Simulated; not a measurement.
CmAs: all-electron results

```yaml
crystal:
  lattice:
    - [0.00000, 2.95050, 2.95050]
    - [2.95050, 0.00000, 2.95050]
    - [2.95050, 2.95050, 0.00000]
  atoms:
    - { symbol: Cm, position: [0.50000, 0.50000, 0.50000] }
    - { symbol: As, position: [0.00000, 0.00000, 0.00000] }
```

Atoms are numbered in the order listed.

The cell is COD entry 1008976, as deposited and not checked against the literature; nothing was relaxed.

Semilocal functionals without a Hubbard term describe localised f shells poorly; where the shell is localised, the real material differs.

Runs of this kind can end on a higher state of the open shell or of the magnetic order, so this needn't be the ground state of the method.

Spin–orbit coupling is left out, though it moves levels of the heavy atoms by tenths of an eV or more.

Methods: DFT, PBE, all-electron LAPW, scalar-relativistic; DFT, PBE, PAW with the program's default frozen-core files, scalar-relativistic.

For LAPW: a Γ-centred 11×11×11 k mesh, Fermi–Dirac smearing of 0.05 eV, basis error target 1 meV/atom, spin-polarised from start moments Cm1 7 μB. PAW takes a cutoff of 420 eV at this cell. The runs share mesh, smearing and spin set-up. Values come from LAPW unless marked.

| Quantity | Value |
| --- | --- |
| Löwdin charges (with 0.03 e of the cell spilling out of the atomic basis, so their sizes and signs hang on that basis) | Cm1 0.28, As2 -0.25 e |
| Density of states at the Fermi level (0.2 eV bin) | 0.23 states/eV per cell |
| Moment of the cell | 6.97 μB |
| Band gap | none: bands cross the Fermi level, a metal |
| Pressure at this cell | 1.01 GPa |
| Volume per atom | 25.69 Å³ |

(1) Give the computed value. Moments in the spheres.

(2) Bader charges (from the PAW run): what does the calculation give?

## Answers

(1) Cm1 6.88, As2 -0.09 μB.

(2) Cm1 +1.44, As2 -1.44 e.

Timing: of two timed runs behind this (inputs of 2 atoms), the shorter needed 24 s of wall time and the longer 64 s, on one thread (processor not recorded). The program was a development build.
